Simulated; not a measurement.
ZnGa2Te4 in 5 trial structures

ZnGa2Te4 was placed in 5 structures, taken from a database of computed structures, borrowed from other compounds or built from prototypes, and relaxed with PBEsol and then r2SCAN+rVV10, symmetry kept. Energies are static, from a final single point; gaps are the least over its mesh and special points. Computed values for non-magnetic cells; some structures come from databases, others from prototypes and may be hypothetical.

| start | ends in | volume (Å³/atom) | energy, r2SCAN+rVV10 (meV/atom) | gap, r2SCAN+rVV10 (eV) | shaken (PBEsol) |
| --- | --- | --- | --- | --- | --- |
| GeSb2Te4 type (No. 160) | R3m | 26.36 | 230 | metal | falls 44 meV |
| SrAl2Te4 type (No. 97) | I422 | 28.68 | 338 | metal | falls 166 meV |
| database cell I-4 (7 atoms) | I-4 | 30.06 | 0 | 1.38 | returns (14 atoms) |
| MnAl2Te4 type (No. 121) | I-42m | 29.93 | 7 | 0.88 | returns (14 atoms) |
| MgIn2Se4 type (No. 166) | R-3m | 29.77 | 106 | 0.26 | falls 22 meV |

Energies count from the lowest cell; the last column tells what a randomly displaced small cell does when relaxed without symmetry, which tests only the distortions that fit it.

The two lowest cells, from database cell I-4 (7 atoms) and MnAl2Te4 type (No. 121), differ by 7 meV an atom, too little for a functional to decide. Other structures, not tried here, could lie lower.

The falls are PBEsol's, in meV an atom on the shaken cell's own mesh; a cell that falls isn't a minimum, and its place in the table may change once it distorts.

The cells in order of energy (the first three):
- database cell I-4 (7 atoms): I-4, 30.06 Å³ an atom. Around Zn lie 4 Te at 2.65 Å; around Ga lie 4 Te at 2.63 Å; around Te lie 2 Ga at 2.63 Å and 1 Zn at 2.65 Å.
- MnAl2Te4 type (No. 121): I-42m, 29.93 Å³ an atom. Zn is surrounded by 4 Te at 2.64 Å; Ga is surrounded by 4 Te at 2.64 Å; Te is surrounded by 1 Zn at 2.64 Å and 2 Ga at 2.64 Å.
- MgIn2Se4 type (No. 166): R-3m, 29.77 Å³ an atom. Zn has 6 Te at 2.80 Å; Ga has 4 Te at 2.54–2.69 Å; Te has 3 Ga at 2.69 Å; Te has 1 Ga at 2.54 Å and 3 Zn at 2.80 Å.

The lowest symmetric cell:
```
Zn Ga Te
1.0
    -2.98277    2.98277    5.91183
     2.98277   -2.98277    5.91183
     2.98277    2.98277   -5.91183
Zn Ga Te
1 2 4
Cartesian
  0.0000 0.0000 0.0000
  0.0000 0.0000 5.9118
  2.9828 0.0000 2.9559
  1.5792 -1.3871 7.4893
  1.5957 1.4036 -1.5775
  1.3871 1.5792 4.3344
  1.4036 4.3699 1.5775
```

No spin-orbit coupling is included; it can move band edges with weight on the heavy atoms by tenths of an eV.

Wall-clock times: r2SCAN+rVV10 single point (5 runs, 7 atoms), 35 to 96 s each on 2 threads; PBEsol relaxation (10 runs, 7 to 14 atoms), 43 s to 10 min each on 2 threads, plus one NVIDIA H100 GPU for 5 of the runs; r2SCAN+rVV10 relaxation (5 runs, 7 atoms), 2.7 to 4.8 min each on 2 threads. They ran on 2 threads of AMD EPYC 7R13 (Zen 3), plus one NVIDIA H100 GPU for 5 of the runs. Each time covers all that its run computed. The hosts were shared with other jobs. The program was a development build.
